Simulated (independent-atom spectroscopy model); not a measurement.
X-ray reflectivity of La / Be / Fe / Si

Simulated: specular X-ray reflectivity by Parratt recursion with Névot-Croce roughness and Henke factors; no beam divergence or background; θ is the grazing angle of incidence, not 2θ. Photon energy 8047.8 eV; layers from the top.

```
layer  density (g/cm³)  thickness (nm)  roughness of its top (nm)
   La             5.36            16.7                       0.59
   Be             1.74            6.38                       0.71
   Fe             7.21            1.73                       0.58
   Si             2.33       substrate                       0.35
```

(θ (°), log₁₀ R): (0.090, -0.05), (0.130, -0.07), (0.170, -0.10), (0.210, -0.15), (0.250, -0.24), (0.290, -0.40), (0.330, -0.61), (0.370, -1.05), (0.410, -2.57), (0.450, -1.49), (0.490, -1.29), (0.530, -1.59), (0.570, -2.72), (0.610, -2.43), (0.650, -1.98), (0.690, -2.16), (0.730, -3.09), (0.770, -3.09), (0.810, -2.48), (0.850, -2.56), (0.890, -3.28), (0.930, -3.22), (0.970, -2.62), (1.010, -2.55), (1.050, -2.84), (1.090, -3.41), (1.130, -3.16), (1.170, -2.92), (1.210, -3.03), (1.250, -3.56), (1.290, -4.11), (1.330, -3.54), (1.370, -3.45), (1.410, -3.80), (1.450, -4.46), (1.490, -3.89), (1.530, -3.64), (1.570, -3.76), (1.610, -4.20), (1.650, -4.33)

The reflectivity stays below one half from 0.29° on. Away from its ends the grid shows 7 minima deeper than 0.02 in log₁₀ R, and log₁₀ R is -4.3 at 1.65°.
